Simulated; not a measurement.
Clean, relaxed (100) surface of HfPt, space group Pm-3m (No. 221) (top face towards +c; atoms held fixed, by place in the list: 1, 2, 3):

```yaml
crystal:
  lattice:
    - [3.33465, 0.00000, 0.00000]
    - [0.00000, 3.33465, 0.00000]
    - [0.00000, 0.00000, 25.33661]
  atoms:
    - { symbol: Pt, position: [0.50000, 0.50000, 0.33548] }
    - { symbol: Hf, position: [0.00000, 0.00000, 0.40129] }
    - { symbol: Pt, position: [0.50000, 0.50000, 0.46710] }
    - { symbol: Hf, position: [0.00000, 0.00000, 0.53267] }
    - { symbol: Pt, position: [0.50000, 0.50000, 0.60272] }
    - { symbol: Hf, position: [0.00000, 0.00000, 0.65662] }
```

Theory: DFT PBE, scalar-relativistic, plane waves, PAW. Cutoff 420 eV; k points 9×9×1 on the computed 6-atom cell (Γ-centred); Gaussian smearing, width 0.10 eV; no spin polarisation. A dipole correction removes the field between periodic images along c.

Cu (atom) is adsorbed on the top face, one adsorbate per 11.1 Å², and relaxed from 3 starting sites (fractions of a and b). The adsorption energy is E(slab + adsorbate) − E(slab) − E(free adsorbate, spin-polarised where open-shell). Heights count from the highest slab atom after relaxation. Δφ is the top face's. Δp counts per cell along +c. Bonded neighbours lie within 1.25 times the sum of covalent radii (1.35 for H) and, on that scale, within 12 % of the closest. With the adsorbate the cell is lengthened along c to keep the vacuum.

```csv
start,ends at,E_ads (eV),height (Å),shortest contact,Δφ (eV),Δp (e·Å)
"top (Hf) at (0.00, 0.00)","(0.00, 0.00), 1 bonded neighbour (Hf)",-2.52,2.51,Cu–Hf 2.52 Å,-0.37,+0.020
"bridge (Hf-Hf) at (0.00, 0.50)","(0.00, 0.50), 2 bonded neighbours (Hf)",-3.09,2.08,Cu–Hf 2.67 Å,-0.43,+0.029
"hollow (over Pt) at (0.50, 0.50)","(0.50, 0.50), 4 bonded neighbours (Hf)",-3.86,1.41,Cu–Hf 2.75 Å,+0.45,-0.020
```

Among the sites tried, the lowest end comes from the hollow (over Pt) at (0.50, 0.50) start; other sites may lie lower.

Each end is the local minimum or symmetric point that its start leads to.

For at least one of the starts the bottom face's work function also shifts by over 0.1 eV: the slab is too thin to screen the adsorbate, so the work functions aren't converged with thickness.

The adsorbed runs have no spin polarisation, so weakly bound open-shell ends lie too high.

Wall-clock times, where recorded: PBE cell relaxation (2 atoms), 9.7 s on 2 threads of Arm Neoverse V1; PBE single point, 37 s on one thread (processor not recorded); PBE relaxation (4 runs, 6 to 7 atoms), 3.1 to 6.9 min each on one thread (processor not recorded). This isn't a like-for-like benchmark. Some hosts were shared, and the program was a development build.
